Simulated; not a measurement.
Question: GaN (rock salt, space group No. 225) is relaxed with plane-wave PAW r²SCAN. What lattice parameters of the conventional cell result?

Answer: a = 4.217 Å.

Question: Is it a metal or does it have a gap at this level?

Answer: A gap of 1.16 eV, indirect.

Space group Fm-3m (rock salt). This is a known high-pressure phase of the composition, computed here at zero pressure and temperature. Symmetry was held in the r²SCAN relaxation; its stability against distortions is not shown here. Spin–orbit coupling is left out wherever it is not named.

Potentials: the later of the program's two PAW sets.
